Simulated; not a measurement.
## How much do the gradients of SnO2 with yttrium replacing Sn depend on the method?

Cell: a supercell of SnO2 (rutile type, P4_2/mnm) built from a measured structure from the Crystallography Open Database (COD), with the ions relaxed around the defect (PBE).

Space group Pmmm (No. 47); a = 6.7005, b = 6.7005, c = 9.5595 Å.

| site | Wyckoff | site symmetry | x | y | z |
| --- | --- | --- | --- | --- | --- |
| Y | 1a | mmm | 0.0000 | 0.0000 | 0.0000 |
| Sn2 | 2q | mm2 | 0.0000 | 0.0000 | 0.3349 |
| Sn4 | 1f | mmm | 0.5000 | 0.5000 | 0.0000 |
| Sn5 | 2t | mm2 | 0.5000 | 0.5000 | 0.3340 |
| Sn7 | 2s | mm2 | 0.5000 | 0.0000 | 0.1659 |
| Sn8 | 1d | mmm | 0.5000 | 0.0000 | 0.5000 |
| Sn10 | 2r | mm2 | 0.0000 | 0.5000 | 0.1699 |
| Sn11 | 1g | mmm | 0.0000 | 0.5000 | 0.5000 |
| O13 | 2i | 2mm | 0.3145 | 0.0000 | 0.0000 |
| O14 | 4w | .m. | 0.3066 | 0.0000 | 0.3339 |
| O16 | 2k | 2mm | 0.8062 | 0.5000 | 0.0000 |
| O17 | 4x | .m. | 0.8028 | 0.5000 | 0.3367 |
| O19 | 4v | m.. | 0.5000 | 0.3066 | 0.1675 |
| O20 | 2p | m2m | 0.5000 | 0.3047 | 0.5000 |
| O22 | 4u | m.. | 0.0000 | 0.7972 | 0.1792 |
| O23 | 2n | m2m | 0.0000 | 0.8053 | 0.5000 |

One atom of each set is listed.

First run. Computed with an electronic-structure code: DFT, PBE, plane waves and PAW, scalar-relativistic, 420 eV cutoff, Γ-centred 3×3×2 k-points, Fermi–Dirac smearing 0.01 eV, cell charge -1.

| site | V_zz (10²¹ V/m²) | η |
| --- | --- | --- |
| Y | 11.38 | 0.58 |
| Sn2 | -3.62 | 0.78 |
| Sn4 | 6.24 | 0.54 |
| Sn7 | -8.55 | 0.34 |
| Sn10 | 10.15 | 0.98 |
| Sn11 | -3.96 | 0.95 |
| O13 | 8.69 | 0.43 |
| O14 | -10.39 | 0.06 |
| O16 | -10.14 | 0.17 |
| O17 | -10.66 | 0.27 |
| O19 | -10.27 | 0.07 |
| O20 | -10.49 | 0.16 |
| O22 | 9.78 | 0.43 |
| O23 | -9.92 | 0.27 |

Second run. The same atoms and settings, except that the functional is r2SCAN and the cutoff is 500 eV.

Problem. What does the second run give?

Solution. 

```
site    V_zz     η  change of V_zz
   Y   11.71  0.55           +0.33
 Sn2   -3.65  0.77           -0.03
 Sn4    6.21  0.52           -0.03
 Sn7   -8.42  0.34           +0.13
Sn10  -10.24  0.99               –
Sn11   -3.90  0.96           +0.06
 O13    8.74  0.35           +0.05
 O14  -10.11  0.04           +0.28
 O16   -9.86  0.15           +0.28
 O17  -10.41  0.26           +0.25
 O19  -10.00  0.06           +0.27
 O20  -10.22  0.14           +0.27
 O22    9.62  0.40           -0.16
 O23   -9.63  0.26           +0.29
```

The largest change of V_zz along a kept axis is on Y, from 11.38 to 11.71. In per cent, |V_zz| changes by +3 on Y, -2 to +1 on Sn, -3 to +1 on O (all sites that start above 0.5, bar those whose gradient vanishes or changes sign or whose main axis turns by over 40°). On Sn10 the largest principal value lies along another axis in the second run, so the two V_zz can't be compared directly. The table leaves out 2 of the 16 sites, with |V_zz| up to 6.45; their tensors move by 0.09 at most along any direction. The statements above cover all sites. Isomer shifts (Sn against SnO₂, from the density at the nucleus and a line fitted to measured compounds for each functional; the lines scatter by about 0.1 mm/s, so smaller changes between functionals mean little): Sn2 -0.06 → -0.04 mm/s; Sn4 0.00 → 0.01 mm/s; Sn7 -0.01 → 0.00 mm/s; Sn10 -0.02 → 0.00 mm/s; Sn11 -0.04 → -0.02 mm/s, among others.

The defect repeats with the cell of 36 atoms, so it feels its images: sites between two images don't show the values beside a lone defect, and zeros or small values of η there can come from the images' arrangement. O and Sn carry a gradient in the pure host already, so the values there aren't the defect's effect alone. The relaxation keeps the site symmetry mmm of the start, so the impurity can't leave its site; a start off the site could end lower. A uniform background compensates the cell's charge. Without spin–orbit coupling (the program notes it for Sn and Y) the gradients can shift by some per cent, and by up to a factor of two, as the program warns.
For the first run: The cell keeps the host's lattice, where the PBE pressure is 14 GPa (in a charged cell this depends on the convention for the mean potential).
For the second run: With these PAW files V_zz is typically within 2 to 3 % of all-electron values, but misses above 10 % occur on Sn. The cell keeps the host's lattice, where the r2SCAN pressure is 7 GPa (in a charged cell this depends on the convention for the mean potential).

Of two timed runs behind this (inputs of 36 atoms), the shorter took 51 s of wall time and the longer 94 s, on one thread of AMD EPYC 9R45 (Zen 5). Launch command: `dft run input.yaml --threads 1 --pin off --max-ram 3072MiB --backend cpu --events-out ev --progress --plain --runs-dir out`. The machines were shared, so the times are rough. The program was a development build.
